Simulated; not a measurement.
**Is this NiO5 stable against decomposition?**

All numbers below come from DFT PBE, scalar-relativistic, plane waves, PAW. All cells share a 420 eV cutoff and Γ-centred k meshes spaced about 0.3 Å⁻¹ or finer (0.25 for metals, 2π included). Spin is collinear in cells that carry moments; the others ran without spin or lost their moments.

The zero of energy is the elements' standard structures at the same level (O₂ as a molecule); no fitted shifts are applied.

Temperature and zero-point effects are left out. Weakly bound directions are ill-defined at this level, which has no dispersion term (NiO5 I4/mmm, NiO2 R-3m). In such compounds of Ni a zero gap at this level may well be an artefact, since no Hubbard U is applied. The magnetic state reached may not be the lowest.

The competitors are the elements and 5 reference phases of this chemical system (from databases or known types: Ni3O2, Ni3O4, Ni5O6, NiO, NiO2), relaxed at the same level; other known phases may be missing.

The candidate was reached from: a cell proposed by chemical analogy.

```
Ni O
1.0
    -1.32196    1.32196   12.85046
     1.32196   -1.32196   12.85046
     1.32196    1.32196  -12.85046
Ni O
1 5
Direct
  0.00000 0.00000 0.00000
  0.13937 0.13937 0.00000
  0.18677 0.18677 0.00000
  0.86063 0.86063 0.00000
  0.81323 0.81323 0.00000
  0.50000 0.50000 0.00000
```

Q: Where does it stand against these competitors?

A: Not stable. Its formation energy is -0.057 eV/atom. The lowest competing mixture at this composition is this:

```csv
phase,space group,source,share of atoms,ΔE_f (eV/atom)
O₂ gas,-,element,0.5000,0.000
NiO2,R-3m (No. 166),COD,0.5000,-0.703
```

The mixture lies at -0.351 eV/atom, and the candidate lies 0.29 eV/atom above it. The candidate matches no cell in the subsets of the Crystallography Open Database and the Materials Project at hand. Such a cell could exist only far from equilibrium. It holds O–O pairs (shortest 1.22 Å, as in O₂). It carries parallel moments up to 0.8 μB.
